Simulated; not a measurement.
## From formation energies to a reaction energy: SnBi2O

Method: DFT PBE, scalar-relativistic, plane waves, PAW. Settings: cutoff 420 eV, Γ-centred meshes spaced at most about 0.3 Å⁻¹, and about 0.25 Å⁻¹ or finer for metals (2π included), Gaussian smearing. No spin polarisation.

Energies over the elements count from the elements' standard structures at the same level (O₂ as a molecule), with no fitted energy shifts. The references include grey tin.

These are static total energies at zero pressure. No dispersion correction is applied, so the spacing and binding between layers, chains or molecules are poorly described (SnO P4/nmm). Spin–orbit coupling, which can matter for Bi, is left out.

A trial structure of SnBi2O (reached from: KSmTe2 type (R-3m); relaxed: space group R-3m (No. 166), a = 4.104 Å, c = 19.966 Å) has a formation energy of -0.093 eV/atom. At its composition the lowest mixture among the elements and 14 reference phases computed alike (others may be missing) consists of these:

```json
{"phase": "Bi (solid)", "source": "element", "ΔE_f (eV/atom)": "0.000"}
{"phase": "SnO (P4/nmm)", "source": "COD", "ΔE_f (eV/atom)": "-1.261"}
```

Q: Write the balanced decomposition and find its energy per atom, per formula unit and per mole of formula units.

A: Balancing Sn, Bi and O gives SnBi2O → 2 Bi + SnO. The left side holds 4 atoms, and the products take 2/4 (Bi) and 2/4 (SnO) of them. The mixture therefore lies at 2/4 × (0.000) + 2/4 × (-1.261) = -0.631 eV/atom. The reaction energy is -0.631 − (-0.093) = -0.538 eV/atom. Times 4 atoms that is -2.152 eV per SnBi2O, and times 96.485 it is -208 kJ per mole of SnBi2O. Decomposition is downhill, so the trial structure is unstable against this mixture.
